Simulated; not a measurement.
With the unnamed program at the HSE06 level (PAW), Al2HgSe4 in the tetragonal phase (I-4; Al on 2d, Al on 2b, Hg on 2a, Se on 8g) relaxes to a = 5.812 Å, c = 10.843 Å. Al on 2d has 4 nearest neighbours from 2.40 Å (tetrahedral); Al on 2b has 4 nearest neighbours from 2.40 Å (tetrahedral); Hg has 4 nearest neighbours from 2.67 Å (tetrahedral).

It is gapped at this level: 2.42 eV (direct). The valence maximum lies at Γ and the conduction minimum at Γ.

An equation-of-state fit gives a bulk modulus of 36.8 GPa. Bader charges are Al +2.20, Hg +0.48, Se -1.22 e.

The first step of the workflow began from a Materials Project structure, measured or hypothetical; the Crystallography Open Database files this formula in space group No. 82, but the cells were not matched. Whether it is the stable phase at ambient conditions was not checked. The cell was relaxed with HSE06 under the symmetry of its start; whether a distortion lowers the energy is not shown. The hybrid was solved on a coarse mesh, the path and, where they were found, the r²SCAN edge points; its band edges are the extreme levels among these. Spin–orbit coupling is left out wherever it is not named.

Potentials: the later of the program's two PAW sets.
